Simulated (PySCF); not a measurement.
# C2H7NSi (SMILES C1NC[SiH2]1): properties at several levels of theory

```tsv
quantity	value	level	conditions
dipole moment	1.00 D	B3LYP/def2-TZVP, PySCF	[1]
dipole moment	1.00 D	PBE/def2-TZVP, PySCF	[1]
highest occupied level	-6.29 eV	B3LYP/def2-TZVP, PySCF	[1]
highest occupied level	-5.12 eV	PBE/def2-TZVP, PySCF	[1]
mean static polarisability	58.7 bohr³	B3LYP/def2-TZVP, PySCF	[1]
mean static polarisability	60.4 bohr³	PBE/def2-TZVP, PySCF	[1]
orbital gap	6.24 eV	B3LYP/def2-TZVP, PySCF	[1]
orbital gap	4.48 eV	PBE/def2-TZVP, PySCF	[1]
```

[1] gas phase, geometry PBE-D3(BJ)/def2-SVP.

Levels differ between rows, so values are not all on one footing.
